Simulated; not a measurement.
# 2H nuclear quadrupole resonance in TlP2HO7

Cell: a COD entry, ions relaxed with PBE at fixed cell.

Space group P2_1/c (No. 14); a = 7.2442, b = 9.0928, c = 9.7389 Å, β = 119.81°.

```csv
site,Wyckoff,site symmetry,x,y,z
Tl,4e,1,0.9764,0.7924,0.0036
H,4e,1,0.5586,0.4430,0.2144
P9,4e,1,0.0527,0.4923,0.2316
P13,4e,1,0.4448,0.6412,0.2716
O17,4e,1,0.9170,0.5801,0.0833
O21,4e,1,0.0561,0.3266,0.2061
O25,4e,1,0.9842,0.5085,0.3590
O29,4e,1,0.2943,0.5535,0.3211
O33,4e,1,0.3297,0.7788,0.1755
O37,4e,1,0.4906,0.5382,0.1633
O41,4e,1,0.6368,0.6782,0.4289
```

One atom of each set is listed.

Level of theory: DFT, PBE, plane waves and PAW, scalar-relativistic, 420 eV cutoff, Γ-centred 3×2×3 k-points, Fermi–Dirac smearing 0.02 eV.

2H: I = 1, Q = 2.858 mb (year-2017 value). Static lattice, zero field.

Problem. At which frequencies do the 2H NQR lines lie?

Solution. For I = 1 the lines are ν± = (3/4)|C_Q|(1 ± η/3) and ν₀ = |C_Q|η/2.

```tsv
site	atoms	V_zz (10²¹ V/m²)	C_Q (MHz)	η	line frequencies (MHz)
H	4	3.09	0.213	0.09	0.00952, 0.155, 0.165
```

At H V_zz points along its bond to O (within 2°).

The relaxation (16 steps) took 6 min of wall time (23 min of CPU time) and 2.7 GiB at its peak, on 4 threads of Arm Neoverse V1 (aarch64; 8 cores open to the job, memory cap 8.0 GiB, no GPU), a shared host with a load of 1.4 a core.
